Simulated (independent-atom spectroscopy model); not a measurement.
# X-ray reflectivity of In / SrTiO₃

Model calculation of the specular X-ray reflectivity by Parratt recursion with Névot-Croce roughness and Henke factors; no beam divergence or background; θ is the grazing angle of incidence, not 2θ. Photon energy 8047.8 eV; layers from the top.

```
 layer  density (g/cm³)  thickness (nm)  roughness of its top (nm)
    In             6.93            3.21                       0.96
SrTiO₃             5.12       substrate                       0.45
```

(θ (°), log₁₀ R): (0.100, -0.03), (0.150, -0.04), (0.200, -0.06), (0.250, -0.09), (0.300, -0.18), (0.350, -0.81), (0.400, -1.19), (0.450, -1.45), (0.500, -1.67), (0.550, -1.87), (0.600, -2.05), (0.650, -2.22), (0.700, -2.39), (0.750, -2.56), (0.800, -2.73), (0.850, -2.91), (0.900, -3.09), (0.950, -3.28), (1.000, -3.47), (1.050, -3.68), (1.100, -3.90), (1.150, -4.15), (1.200, -4.41), (1.250, -4.71), (1.300, -5.07), (1.350, -5.51), (1.400, -6.16), (1.450, -7.74), (1.500, -6.83), (1.550, -6.24), (1.600, -5.99), (1.650, -5.87), (1.700, -5.81), (1.750, -5.79), (1.800, -5.81), (1.850, -5.84), (1.900, -5.90), (1.950, -5.96), (2.000, -6.04), (2.050, -6.13)

The reflectivity stays below one half from 0.35° on. Away from its ends the grid shows 1 minimum deeper than 0.02 in log₁₀ R, and log₁₀ R is -6.1 at 2.05°.
